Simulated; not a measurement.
YNi₂P₂ in space group I4/mmm (No. 139; P on 4e, Ni on 4d, Y on 2a) under volume change, PBEsol (plane waves, PAW), shape and atoms relaxed at each volume.

| V (Å³/atom) | E − E(relaxed) (meV/atom) | P (GPa) |
|---|---|---|
| 12.819 | 28.0 | 11.62 |
| 13.228 | (withheld) | (withheld) |
| 13.637 | 0.0 | 0.00 |
| 14.046 | 5.9 | -4.47 |
| 14.455 | (withheld) | (withheld) |

### Question
Some entries are withheld; supply them.

### Answer

- 13.228, E − E(relaxed) (meV/atom): 6.6
- 13.228, P (GPa): 5.31
- 14.455, E − E(relaxed) (meV/atom): 22.2
- 14.455, P (GPa): -8.21

### Question
What does a third-order Birch–Murnaghan fit give for V₀, B₀ and B′?

### Answer
V₀ = 13.64 Å³/atom, B₀ = 162 GPa, B′ = 4.8.

The workflow started from an entry of the Crystallography Open Database (COD). Its standing as an ambient phase is unchecked. The PBEsol relaxation kept the symmetry of its start; whether a distortion lowers the energy is not shown. The workflow began spin-polarised and lost its moments.

Potentials: the later of the program's two PAW sets.
